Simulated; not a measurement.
**Question.** Each is relaxed and computed with an electronic-structure code at the PBE level (PAW). Which is the only metal?
A) BAs, zinc blende
B) Si6BAs, I-42m (B on 2a, Si on 8i, Si on 4d, As on 2b)
C) CdSiN2, R-3m (Cd on 3a, Si on 3b, N on 6c)
D) SiO2, rutile

**Answer.** B, Si6BAs, I-42m (B on 2a, Si on 8i, Si on 4d, As on 2b). Si6BAs: metal; BAs: gap 1.20 eV (indirect); SiO2: gap 5.05 eV (direct); CdSiN2: gap 0.97 eV (indirect). Typed or built starts, not in the databases checked: Si6BAs, I-42m (B on 2a, Si on 8i, Si on 4d, As on 2b); CdSiN2, R-3m (Cd on 3a, Si on 3b, N on 6c). Not the usual ambient phase: SiO2, rutile. All cells were relaxed under the symmetry of their starts (and spin orders); stability against distortions was not tested throughout. Spin–orbit coupling is left out wherever it is not named.

Potentials: the earlier of the program's two PAW sets.
